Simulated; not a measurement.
A run. Input:

Input:
```yaml
crystal:
  lattice:
    - [5.4370347379, 0.0, 0.0]
    - [-2.718517369, 4.7086102043, 0.0]
    - [0.0, 0.0, 3.1630747804]
  atoms:
    - { symbol: Hg, position: [0.3333333333, 0.6666666667, 0.5] }
    - { symbol: Hg, position: [0.6666666667, 0.3333333333, 0.5] }
    - { symbol: Hg, position: [0.0, 0.0, 0.0] }
kpoints:
  mp_grid: { grid: [9, 9, 13] }
hamiltonian:
  xc: r2scan
  pseudopotentials: { kind: paw }
scf:
  occupations: { method: gaussian, width: 0.1 }
relax:
  f_tol: 0.01
  max_steps: 60
  cell: { stress_tol: 0.008 }
output: { eigenvalues: true }
```

Output (shortened):

```
Pseudopotential: Hg, paw, valence charge 20
Functional definition: r2SCAN
Crystal: 3 atoms, lattice volume = 80.977 Å³
Basis set: ecut = 500 eV, 2051 PW (Γ), exchange–correlation on 160×160×96 points (64 copies of the dense FFT grid, shifted against one another)
Bands: 36, of which v1, the nominal top of the filled ones, is band 30 counted from 1 (29 counted from 0)
Symmetry: 24 space group operations
Space group: P6/mmm (ITA 191), of the structure as read, at distance tolerance 4.3e-5 Å
k-points: 84 of 1053
SCF iter   1: F=—  HF=-41483.500082 eV  |F-HF|=—  |Δ(HF+E_count)|=         —  Δρ=8.34e-3  dr2=7.19e-2  dr2_τ=3.32e-3  ethr=1.77e-3  ⟨swp⟩=6.1  Hψ=11182  notcnv=0  defer=3
preconditioner: auto → Resta (q_TF=auto, 2.595 Å⁻¹)
SCF iter   2: F=—  HF=-41483.484459 eV  |F-HF|=—  |Δ(HF+E_count)|=   1.56e-2  Δρ=3.75e-3  dr2=1.40e-2  dr2_τ=1.24e-3  ethr=1.20e-4  ⟨swp⟩=2.1  Hψ=5192  notcnv=0  defer=16
preconditioner: auto → Kerker (q_TF=auto, 2.595 Å⁻¹)
SCF iter   3: F=—  HF=-41483.482051 eV  |F-HF|=—  |Δ(HF+E_count)|=   2.41e-3  Δρ=1.17e-3  dr2=1.14e-3  dr2_τ=3.31e-5  ethr=2.34e-5  ⟨swp⟩=2.0  Hψ=4168  notcnv=0  defer=16
SCF iter   4: F=—  HF=-41483.482195 eV  |F-HF|=—  |Δ(HF+E_count)|=   1.44e-4  Δρ=3.03e-4  dr2=6.13e-5  dr2_τ=4.09e-6  ethr=1.91e-6  ⟨swp⟩=2.0  Hψ=4366  notcnv=0  defer=16
SCF iter   5: F=—  HF=-41483.482228 eV  |F-HF|=—  |Δ(HF+E_count)|=   3.30e-5  Δρ=7.84e-5  dr2=6.73e-6  dr2_τ=5.66e-7  ethr=1.02e-7  ⟨swp⟩=2.0  Hψ=4430  notcnv=0  defer=16
SCF iter   6: F=—  HF=-41483.482228 eV  |F-HF|=—  |Δ(HF+E_count)|=   2.85e-7  Δρ=2.00e-5  dr2=6.13e-7  dr2_τ=4.64e-8  ethr=1.12e-8  ⟨swp⟩=2.0  Hψ=4434  notcnv=0  defer=16
SCF iter   7: F=-41483.482228 eV  HF=-41483.482228 eV  |F-HF|=3.85e-8  |Δ(HF+E_count)|=   1.54e-8  Δρ=5.69e-6  dr2=8.27e-8  dr2_τ=2.50e-9  ethr=1.67e-10  ⟨swp⟩=9.6  Hψ=13430  notcnv=0
SCF 1 converged in 7 iterations: F = -41483.482228 eV  dr2 = 8.27e-8
relax step   1: F+E_penalty+E_count = -41483.48222794 eV  Δ(F+E_penalty+E_count) = +0.000e0 eV  max|allowed force component| = 1.696e-17 eV/Å  Δτ_max = 0.0000 Å  P = +0.191 GPa  Ω = 80.977 Å³  (7 SCF iters, dr2 threshold 1.00e-7 eV, accepted)
Crystal: 3 atoms, lattice volume = 81.372 Å³
iter 1 solved again at ethr=1.02e-7 eV; its pass at ethr=3.10e-3 eV (dr2=6.15e-5 eV) is discarded
SCF iter   1: F=—  HF=-41483.478939 eV  |F-HF|=—  |Δ(HF+E_count)|=         —  Δρ=3.14e-4  dr2=8.97e-5  dr2_τ=3.23e-3  ethr=1.02e-7  ⟨swp⟩=3.0  Hψ=14724  notcnv=0
preconditioner: auto → Kerker (q_TF=auto, 2.593 Å⁻¹)
SCF iter   2: F=—  HF=-41483.482771 eV  |F-HF|=—  |Δ(HF+E_count)|=   3.83e-3  Δρ=1.06e-4  dr2=4.96e-6  dr2_τ=1.13e-6  ethr=1.02e-7  ⟨swp⟩=2.5  Hψ=5627  notcnv=0
SCF iter   3: F=—  HF=-41483.482776 eV  |F-HF|=—  |Δ(HF+E_count)|=   4.65e-6  Δρ=6.83e-5  dr2=2.81e-6  dr2_τ=2.77e-7  ethr=5.00e-10  ⟨swp⟩=7.4  Hψ=13373  notcnv=0
SCF iter   4: F=—  HF=-41483.482778 eV  |F-HF|=—  |Δ(HF+E_count)|=   2.53e-6  Δρ=1.97e-5  dr2=3.31e-7  dr2_τ=4.60e-9  ethr=4.69e-9  ⟨swp⟩=2.5  Hψ=5287  notcnv=0
SCF iter   5: F=-41483.482778 eV  HF=-41483.482778 eV  |F-HF|=5.09e-11  |Δ(HF+E_count)|=   3.67e-8  Δρ=6.13e-6  dr2=3.82e-8  dr2_τ=1.14e-9  ethr=5.00e-10  ⟨swp⟩=4.5  Hψ=10507  notcnv=0
SCF 2 converged in 5 iterations: F = -41483.482778 eV  dr2 = 3.82e-8
relax step   2: F+E_penalty+E_count = -41483.48277808 eV  Δ(F+E_penalty+E_count) = -5.501e-4 eV  max|allowed force component| = 6.322e-17 eV/Å  Δτ_max = 0.0000 Å  P = +0.089 GPa  Ω = 81.372 Å³  energy of the carried Pulay correction = -1.414e-4 eV  (5 SCF …
Crystal: 3 atoms, lattice volume = 81.754 Å³
Basis set: ecut = 500 eV, 2075 PW (Γ), exchange–correlation on 160×160×96 points (64 copies of the dense FFT grid, shifted against one another)
iter 1 solved again at ethr=2.33e-7 eV; its pass at ethr=3.10e-3 eV (dr2=1.40e-4 eV) is discarded
SCF iter   1: F=—  HF=-41483.476404 eV  |F-HF|=—  |Δ(HF+E_count)|=         —  Δρ=3.80e-4  dr2=1.39e-4  dr2_τ=5.86e-3  ethr=2.33e-7  ⟨swp⟩=2.5  Hψ=15694  notcnv=0
preconditioner: auto → Kerker (q_TF=auto, 2.591 Å⁻¹)
SCF iter   2: F=—  HF=-41483.483009 eV  |F-HF|=—  |Δ(HF+E_count)|=   6.60e-3  Δρ=1.23e-4  dr2=7.52e-6  dr2_τ=1.48e-6  ethr=2.31e-7  ⟨swp⟩=2.4  Hψ=5594  notcnv=0
SCF iter   3: F=—  HF=-41483.483017 eV  |F-HF|=—  |Δ(HF+E_count)|=   8.48e-6  Δρ=7.80e-5  dr2=4.18e-6  dr2_τ=3.71e-7  ethr=1.25e-8  ⟨swp⟩=2.0  Hψ=3970  notcnv=0
SCF iter   4: F=—  HF=-41483.483022 eV  |F-HF|=—  |Δ(HF+E_count)|=   4.33e-6  Δρ=2.53e-5  dr2=6.09e-7  dr2_τ=8.31e-9  ethr=6.97e-9  ⟨swp⟩=2.3  Hψ=4738  notcnv=0
SCF iter   5: F=-41483.483022 eV  HF=-41483.483022 eV  |F-HF|=1.49e-8  |Δ(HF+E_count)|=  5.02e-10  Δρ=1.22e-5  dr2=1.36e-7  dr2_τ=3.75e-9  ethr=2.33e-10  ⟨swp⟩=5.3  Hψ=11801  notcnv=0
SCF 3 converged in 5 iterations: F = -41483.483022 eV  dr2 = 1.36e-7
relax step   3: F+E_penalty+E_count = -41483.48302165 eV  Δ(F+E_penalty+E_count) = -2.436e-4 eV  max|allowed force component| = 6.476e-17 eV/Å  Δτ_max = 0.0000 Å  P = -0.013 GPa  Ω = 81.754 Å³  energy of the carried Pulay correction = -2.764e-4 eV  (5 SCF …
Crystal: 3 atoms, lattice volume = 81.709 Å³
iter 1 solved again at ethr=3.25e-9 eV; its pass at ethr=3.10e-3 eV (dr2=1.95e-6 eV) is discarded
SCF iter   1: F=—  HF=-41483.482967 eV  |F-HF|=—  |Δ(HF+E_count)|=         —  Δρ=3.95e-5  dr2=1.61e-6  dr2_τ=6.66e-5  ethr=3.25e-9  ⟨swp⟩=3.1  Hψ=14578  notcnv=0
preconditioner: auto → Kerker (q_TF=auto, 2.591 Å⁻¹)
SCF iter   2: F=—  HF=-41483.483043 eV  |F-HF|=—  |Δ(HF+E_count)|=   7.59e-5  Δρ=1.68e-5  dr2=2.16e-7  dr2_τ=1.39e-8  ethr=2.69e-9  ⟨swp⟩=2.5  Hψ=5618  notcnv=0
SCF iter   3: F=—  HF=-41483.483043 eV  |F-HF|=—  |Δ(HF+E_count)|=   1.20e-7  Δρ=1.00e-5  dr2=1.06e-7  dr2_τ=7.46e-9  ethr=3.59e-10  ⟨swp⟩=2.7  Hψ=4725  notcnv=0
SCF iter   4: F=—  HF=-41483.483043 eV  |F-HF|=—  |Δ(HF+E_count)|=   4.92e-8  Δρ=4.51e-6  dr2=2.07e-8  dr2_τ=3.45e-10  ethr=1.77e-10  ⟨swp⟩=2.1  Hψ=4515  notcnv=0
SCF iter   5: F=—  HF=-41483.483043 eV  |F-HF|=—  |Δ(HF+E_count)|=  1.02e-10  Δρ=2.21e-6  dr2=3.98e-9  dr2_τ=1.18e-10  ethr=3.45e-11  ⟨swp⟩=2.6  Hψ=4966  notcnv=0
SCF iter   6: F=-41483.483043 eV  HF=-41483.483043 eV  |F-HF|=9.46e-11  |Δ(HF+E_count)|=  3.13e-10  Δρ=8.67e-7  dr2=5.31e-10  dr2_τ=1.87e-11  ethr=1.71e-12  ⟨swp⟩=4.2  Hψ=9932  notcnv=0
SCF 4 converged in 6 iterations: F = -41483.483043 eV  dr2 = 5.31e-10
relax step   4: F+E_penalty+E_count = -41483.48304300 eV  Δ(F+E_penalty+E_count) = -2.135e-5 eV  max|allowed force component| = 7.401e-17 eV/Å  Δτ_max = 0.0000 Å  P = -0.002 GPa  Ω = 81.709 Å³  energy of the carried Pulay correction = -2.599e-4 eV  (6 SCF …
Crystal: 3 atoms, lattice volume = 81.709 Å³
iter 1 solved again at ethr=6.79e-9 eV; its pass at ethr=3.10e-3 eV (dr2=4.07e-6 eV) is discarded
SCF iter   1: F=—  HF=-41483.483032 eV  |F-HF|=—  |Δ(HF+E_count)|=         —  Δρ=1.95e-4  dr2=6.25e-7  dr2_τ=1.05e-6  ethr=6.79e-9  ⟨swp⟩=4.2  Hψ=20518  notcnv=0
preconditioner: auto → Kerker (q_TF=auto, 2.591 Å⁻¹)
SCF iter   2: F=—  HF=-41483.483249 eV  |F-HF|=—  |Δ(HF+E_count)|=   2.17e-4  Δρ=9.86e-5  dr2=1.60e-7  dr2_τ=4.03e-6  ethr=1.04e-9  ⟨swp⟩=2.0  Hψ=4546  notcnv=0
SCF iter   3: F=—  HF=-41483.483317 eV  |F-HF|=—  |Δ(HF+E_count)|=   6.77e-5  Δρ=1.57e-6  dr2=4.24e-10  dr2_τ=5.68e-10  ethr=2.66e-10  ⟨swp⟩=2.0  Hψ=4546  notcnv=0
SCF iter   4: F=—  HF=-41483.483317 eV  |F-HF|=—  |Δ(HF+E_count)|=   5.25e-9  Δρ=4.63e-7  dr2=9.50e-11  dr2_τ=2.49e-11  ethr=7.07e-13 (applied; sched 1.00e-12)  ⟨swp⟩=2.0  Hψ=5554  notcnv=0
SCF iter   5: F=—  HF=-41483.483317 eV  |F-HF|=—  |Δ(HF+E_count)|=  2.47e-10  Δρ=1.19e-7  dr2=1.56e-11  dr2_τ=2.57e-12  ethr=1.58e-13 (applied; sched 1.00e-12)  ⟨swp⟩=2.0  Hψ=4540  notcnv=0
SCF iter   6: F=—  HF=-41483.483317 eV  |F-HF|=—  |Δ(HF+E_count)|=  1.46e-11  Δρ=6.14e-8  dr2=4.96e-12  dr2_τ=2.98e-13  ethr=2.59e-14 (applied; sched 1.00e-12)  ⟨swp⟩=2.2  Hψ=3882  notcnv=0
SCF iter   7: F=-41483.483317 eV  HF=-41483.483317 eV  |F-HF|=7.28e-12  |Δ(HF+E_count)|=  7.28e-12  Δρ=1.78e-8  dr2=5.46e-13  dr2_τ=1.58e-14  ethr=1.00e-12  ⟨swp⟩=3.4  Hψ=11789  notcnv=0
SCF 5 converged in 7 iterations: F = -41483.483317 eV  dr2 = 5.46e-13
relax step   5: F+E_penalty+E_count = -41483.48331663 eV  Δ(F+E_penalty+E_count) = -2.736e-4 eV  max|allowed force component| = 3.701e-17 eV/Å  Δτ_max = 0.0000 Å  P = +0.001 GPa  Ω = 81.709 Å³  stress off target by 4.95e-3 GPa  SCF on the basis re-selected at …
basis re-selected at this cell: Δ(F+E_penalty+E_count) = -2.736e-4 eV, ΔP = +0.003 GPa vs the last step
the relaxation is at rest under the 24 symmetry operations that the run kept from its start: a minimum is not shown …
SCF converged after 7 iterations
Free energy (F): -41483.483317 eV
Harris-Foulkes:  -41483.483317 eV  (|F-HF|=7.28e-12)
Internal energy: -41483.482189 eV  (E = F + TS)
E sigma→0 (E₀):  -41483.482753 eV
Entropy (-TS):   -0.001127 eV (-0.376 meV/atom)
Fermi energy:    12.237536 eV
--- Per-component energies (eV) ---
  E_band       = -1364.431436
  E_kinetic    = 1815.798095
  E_local      = -8191.712383  (includes V_loc(G=0)·N_el)
  E_nonlocal   = 222.344760
  E_hartree    = 3494.270233
  E_xc         = -624.996755
  E_vxc        = -870.509947  (∫ρ·V_xc dr)
  E_paw        = -29917.620573  (= ΣΔE_a)
  E_vpaw       = -1389.728181  (= ΣTr[D̂ρ^β])
  E_aug_tail   = 0.001151  (compensation charges beyond the density's cutoff)
  E_vtau       = 60.834615  (kinetic-family band-sum trace: ∫τ·v_τ [+ j·A + Jᵃ·Aᵃ] dr)
  E_ewald      = -8281.119933
  E_core_change = -0.446783  (= ΣΔE_core)
  E_smearing   = -0.001127  (= −TS)
  E_closure    =  0.000000  (closes the sum)
  Σ components = -41483.483317   (vs F -41483.483317, Δ=0.00e0)
  [band-id]    e_kinetic+e_local+e_nonlocal+2·e_hartree+e_vxc+e_vpaw+e_augmentation_tail+e_vtau = -1364.431424   (vs E_band -1364.431436, Δ=1.27e-5)
--- Forces (eV/Å), atoms counted from 1 ---
  atom   1  Hg     0.00000000     0.00000000     0.00000000
  atom   2  Hg     0.00000000     0.00000000     0.00000000
  atom   3  Hg     0.00000000     0.00000000     0.00000000
  max |Σ_I F_I| component: 2.78e-17 eV/Å
--- Stress (GPa, compression-positive) ---
       -0.001392       0.000000       0.000000
        0.000000      -0.001392       0.000000
        0.000000       0.000000       0.004955
  P = ⅓ Tr σ = 0.0007 GPa (0.007 kbar)
--- Band table (eV; the first three rows and the last of 84) ---
  k-point 0: bands = ["-104.8596", "-104.8586", "-104.7219", "-52.6985", "-52.6985", "-52.6799", "-52.6787", "-52.6787", "-52.6769", "-52.5525", "-52.5525", "-52.5461", "3.9145", "4.3153", "4.7339", "4.8773", "5.0669", "5.0669", "5.2561", "5.2561", "5.3342", …
  k-point 1: bands = ["-104.8596", "-104.8586", "-104.7219", "-52.6984", "-52.6984", "-52.6812", "-52.6786", "-52.6786", "-52.6781", "-52.5524", "-52.5524", "-52.5474", "4.0101", "4.3904", "4.8165", "4.9340", "5.0666", "5.0666", "5.2188", "5.2188", "5.2408", …
  k-point 2: bands = ["-104.8595", "-104.8585", "-104.7218", "-52.6981", "-52.6981", "-52.6847", "-52.6816", "-52.6783", "-52.6783", "-52.5522", "-52.5522", "-52.5509", "4.2442", "4.6329", "5.0232", "5.0232", "5.0495", "5.1163", "5.1228", "5.1228", "5.1314", …
  k-point 83: bands = ["-104.8587", "-104.8587", "-104.7214", "-52.7001", "-52.7001", "-52.6985", "-52.6870", "-52.6870", "-52.6755", "-52.5678", "-52.5510", "-52.5510", "4.4625", "4.7211", "4.8760", "4.8760", "4.9491", "4.9491", "5.0799", "5.0799", "5.4120", …
--- Relaxed structure (4 steps of the walk, 4 accepted, 1 SCFs on fresh bases) ---
  F+E_penalty+E_count = -41483.48331663 eV   max|allowed force component| = 3.701e-17 eV/Å   (the final SCF, on the basis selected at the relaxed cell)
  cell:  # Å, volume = 81.7094 Å³
    - [5.432398385934601, 2.8842723242017818e-11, 9.96863135884547e-19]
    - [-2.7161991929922786, 4.704595005682523, -4.984315679468611e-19]
    - [5.799397643425766e-19, 0.0, 3.1971138443084413]
  atoms:
    - { symbol: Hg, position: [0.3333333333333333, 0.6666666666666667, 0.5000000000000001] }
    - { symbol: Hg, position: [0.6666666666666666, 0.3333333333333333, 0.5000000000000001] }
    - { symbol: Hg, position: [0.0, 0.0, -6.954761532538915e-69] }
```

Cost: about 90 core-seconds (a rough figure) on shared cores.

The workflow started from a Materials Project entry (that database holds measured and hypothetical structures alike); the Crystallography Open Database files this formula in space group No. 191, but the cells were not matched. It is not the usual solid phase (space group No. 166). Symmetry was held in the r²SCAN relaxation; its stability against distortions is not shown here. The substance is a gas or liquid at ambient conditions. Scalar-relativistic: spin–orbit coupling is off unless named, which matters more the heavier the elements.

Potentials: the later of the program's two PAW sets.

The program is a plane-wave DFT code.
